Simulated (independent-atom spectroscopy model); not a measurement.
Electron backscattering and penetration of CsAsH₂O₄

Material: CsAsH₂O₄, density 3.615 g/cm³ (from a cell in the Crystallography Open Database). Simulated by single-scattering Monte Carlo in a thick homogeneous target (6000 tracks per energy, so values carry statistical noise): Dirac partial-wave elastic cross sections of free atoms and continuous slowing down by the Joy-Luo formula, without straggling or secondary electrons. Tracks are followed down to 3 % of the beam energy or 100 eV, whichever is larger.

Beam tilt 70° from the normal.

```csv
beam (keV),backscatter coefficient,mean exit energy / beam energy,depth holding 99 % of tracks (nm),median deposition depth (nm),radius holding 90 % of exits (nm)
2,0.53,0.74,57,11,39
3,0.56,0.76,110,22,71
20,0.59,0.82,2200,550,1400
```

Run: 0.57 s of CPU time on 1 thread of Intel(R) Xeon(R) Processor @ 2.60GHz (shared host), peak memory 0.87 GiB.
